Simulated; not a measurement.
CdTe (rock salt, space group No. 225) at seven volumes, PBE in a plane-wave PAW code, scaled uniformly. One row is withheld.

| V (Å³/atom) | P (GPa) |
|---|---|
| 26.122 | 5.54 |
| 26.983 | 3.36 |
| 27.845 | 1.53 |
| 28.706 | 0.00 |
| 29.567 | ? |
| 30.428 | -2.35 |
| 31.289 | -3.23 |

### Question
Fit the shown pressures and predict the withheld one.

### Answer
P = (3/2)B₀(x^(7/2) − x^(5/2))[1 + (3/4)(B′ − 4)(x − 1)] with x = (V₀/V)^(2/3). Least squares on the six rows gives V₀ = 28.707 Å³/atom, B₀ = 46.5 GPa, B′ = 4.95. At V = 29.567, x = 0.9805 and P = -1.28 GPa. The run itself gave -1.28 GPa.

Space group Fm-3m (rock salt). This is a known high-pressure phase of the composition, computed here at zero pressure and temperature. Symmetry was held in the PBE relaxation; whether a distortion lowers the energy is not shown. Scalar-relativistic: spin–orbit coupling is off unless named, which matters more the heavier the elements.

Potentials: the earlier of the program's two PAW sets.
